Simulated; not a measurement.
CsPH2O4:
Space group P2₁ (No. 4); a = 4.9188 Å, b = 6.3107 Å, c = 7.9175 Å, α = γ = 90.00°, β = 107.24°

| atom | site | symmetry | x | y | z |
|---|---|---|---|---|---|
| Cs | 2a | 1 | 0.2587 | 0.2180 | 0.7351 |
| H | 2a | 1 | 0.0421 | 0.9841 | 0.0284 |
| H | 2a | 1 | 0.6776 | 0.2245 | 0.3543 |
| P | 2a | 1 | 0.2100 | 0.2308 | 0.2380 |
| O | 2a | 1 | 0.2184 | 0.0188 | 0.1325 |
| O | 2a | 1 | 0.2084 | 0.4213 | 0.1212 |
| O | 2a | 1 | 0.0239 | 0.7243 | 0.6757 |
| O | 2a | 1 | 0.5003 | 0.2217 | 0.3921 |

Relaxed at zero pressure with plane-wave PAW r²SCAN.

The volume is lowered by 9 % and shape and atoms relax at that volume. What pressure results, and how much do a and b change?

2.5 GPa; a -1.7 %, b -3.4 %; the energy rises by 9 meV/atom.

The gap sampled on the k-mesh is 5.97 eV before. And after?

6.39 eV.

Give the new structure.


Space group P2₁ (No. 4); a = 4.8376 Å, b = 6.0974 Å, c = 7.5709 Å, α = 90.00°, β = 106.96°, γ = 90.00°

```tsv
atom	site	symmetry	x	y	z
Cs	2a	1	0.5004	0.2802	0.2589
H	2a	1	0.9849	0.0187	0.0249
H	2a	1	0.3312	0.2758	0.6281
P	2a	1	0.0193	0.7694	0.2458
O	2a	1	0.0963	0.4857	0.8652
O	2a	1	0.0967	0.0712	0.8735
O	2a	1	0.3417	0.7765	0.3248
O	2a	1	0.1142	0.2790	0.5878
```

This cell is in another setting: its c axis is the sum of the earlier a and c vectors, so c, β and the coordinates don't compare directly with those before compression.

The phase is kept; no other phase was compared at this pressure.

Space group P2_1. The first step of the workflow began from a Materials Project structure, measured or hypothetical; the Crystallography Open Database files this formula in space group No. 4, but the cells were not matched. Whether it is the stable phase at ambient conditions was not checked. Symmetry was held in the r²SCAN relaxation; whether a distortion lowers the energy is not shown. Scalar-relativistic: spin–orbit coupling is off unless named, which matters more the heavier the elements.

Potentials: the later of the program's two PAW sets.
